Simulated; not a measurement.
# Calculated electric field gradients for Li4Ti3O8

The cell is a computed structure from the Materials Project (it need not be an observed phase).

```yaml
crystal:
  lattice:
    - [5.09823, -2.97954, 0.00000]
    - [5.09823, 2.97954, 0.00000]
    - [-3.52096, 0.00000, 4.86763]
  atoms:
    - { symbol: Li, position: [0.50000, 0.50000, 0.50000] }
    - { symbol: Li, position: [0.00000, 0.50000, 0.00000] }
    - { symbol: Li, position: [0.50000, 0.00000, 0.00000] }
    - { symbol: Li, position: [0.00000, 0.00000, 0.00000] }
    - { symbol: Ti, position: [0.00000, 0.50000, 0.50000] }
    - { symbol: Ti, position: [0.50000, 0.00000, 0.50000] }
    - { symbol: Ti, position: [0.00000, 0.00000, 0.50000] }
    - { symbol: O, position: [0.75729, 0.75729, 0.27395] }
    - { symbol: O, position: [0.74989, 0.74989, 0.71941] }
    - { symbol: O, position: [0.75467, 0.21642, 0.71476] }
    - { symbol: O, position: [0.78358, 0.24533, 0.28525] }
    - { symbol: O, position: [0.24533, 0.78358, 0.28525] }
    - { symbol: O, position: [0.21642, 0.75467, 0.71476] }
    - { symbol: O, position: [0.25011, 0.25011, 0.28059] }
    - { symbol: O, position: [0.24271, 0.24271, 0.72605] }
```

Sites (sets of like atoms) are named by element and the number of their first atom in this list.

Method: Kohn–Sham DFT, r2SCAN, plane waves and PAW, scalar-relativistic, 500 eV cutoff, Γ-centred 5×5×5 k-points, Fermi–Dirac smearing 0.02 eV.

V_zz is the principal component of the electric field gradient with the largest magnitude, η = (V_xx − V_yy)/V_zz and C_Q = eQV_zz/h. Directions are in the Cartesian axes of the cell vectors above, for the atom listed; none is given where the gradient is under 0.02 or η is above 0.95.

(1) Give the quadrupolar parameters of the distinct sites.

Results:

(1) 

| site | first atom | first shell | V_zz (10²¹ V/m²) | η | direction of V_zz (x, y, z) |
| --- | --- | --- | --- | --- | --- |
| Li1 | 1 | 6 O at 2.07–2.12 Å | 0.020 | 0.89 | 0.00 1.00 0.00 |
| Li2 | 2 | 6 O at 2.19–2.25 Å | -0.094 | 0.40 | 0.86 -0.31 0.40 |
| Li4 | 4 | 6 O at 2.08–2.13 Å | 0.019 | 0.68 | – |
| Ti5 | 5 | 6 O at 1.95–2.05 Å | 5.23 | 0.73 | -0.35 -0.54 0.76 |
| Ti7 | 7 | 6 O at 1.95–2.01 Å | 4.64 | 0.13 | 0.62 0.00 0.78 |
| O8 | 8 | 3 Ti at 2.01–2.05 Å, 2 Li at 2.19 Å | -2.17 | 0.24 | 0.62 0.00 0.79 |
| O9 | 9 | 2 Ti at 1.99 Å, 4 Li at 2.07–2.25 Å | -3.35 | 0.06 | 0.86 0.00 0.51 |
| O10 | 10 | 2 Ti at 1.95 Å, 3 Li at 2.12–2.19 Å | -1.77 | 0.98 | – |

At this cell the r2SCAN pressure is -6 GPa, so with r2SCAN the cell would shrink if it were relaxed. The entry's cell may itself be off. The largest force is 0.5 eV/Å, so the atoms aren't at the calculated equilibrium and relaxing them would move these values. With these PAW files V_zz is typically within 2 to 3 % of all-electron values, but misses above 10 % occur on Li. Where η is near 1 the sign of V_zz means little.

The run took 78 s of wall time (78 s of CPU time) and 0.96 GiB at its peak, on 1 thread of Arm Neoverse V1 (aarch64; 8 cores open to the job, memory cap 2.5 GiB, no GPU), a shared host with a load of 0.6 a core.
